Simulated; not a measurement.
One crystal and one scan (scan of one atom of the cell) at two levels, r2SCAN (plane waves to 500 eV, PAW, scalar-relativistic) and PBE (plane waves to 420 eV, PAW, scalar-relativistic), each from its own relaxed cell and on its own mesh. The cell shown is that of r2SCAN.

Relaxed SnTe (rock salt):

```xyz
2
Lattice="0.0000 3.1856 3.1856 3.1856 0.0000 3.1856 3.1856 3.1856 0.0000" Properties=species:S:1:pos:R:3 pbc="T T T"
Te     0.0000     0.0000     0.0000
Sn     3.1856     3.1856     3.1856
```

In this cell atom 2 (Sn, nearest neighbour Te at 3.186 Å; its periodic images, 4.5 Å or more away, move with it) is moved by s towards the nearest neighbour, unit vector (0.000, 0.000, 1.000); all other atoms and the cell stay fixed.

E stands for the smeared free energy. SnTe was relaxed with its symmetry unable to fall. Spin-orbit coupling is left out, though Te is heavy. The PAW data are the program's earlier set. Percentages come from the unrounded values. Both scans cover s from -0.320 to 0.320 Å.

Results of r2SCAN:

| Item | Value |
|---|---|
| Lattice constant a (Å) | 6.371 |
| Band gap of the relaxed cell, no spin-orbit coupling (eV) | 0.13 |
| Energy at s = 0.320 Å (meV/cell) | 23.3 |
| Force along the line at s = -0.320 Å (eV/Å) | 0.407 |
| Symmetry of the curve | even: the same for both signs |

Q: What does PBE give for the same quantities?

A: 
| quantity | PBE | r2SCAN − PBE |
|---|---|---|
| Lattice constant a (Å) | 6.409 | -0.038 (-0.6 %) |
| Band gap of the relaxed cell, no spin-orbit coupling (eV) | 0.05 | +0.08 |
| Energy at s = 0.320 Å (meV/cell) | 31.1 | -7.8 (-25 %) |
| Force along the line at s = -0.320 Å (eV/Å) | 0.428 | -0.021 (-4.9 %) |

r2SCAN gives the higher value for: band gap of the relaxed cell, no spin-orbit coupling. r2SCAN gives the lower value for: lattice constant a; energy at s = 0.320 Å; force along the line at s = -0.320 Å. Both give the same symmetry of the curve: even: the same for both signs. Neither level is exact: the differences show how much the result hangs on the functional.

(A displaced cell: forces are minus the slopes of the energy, force constants its curvatures, and phonons follow from these.)
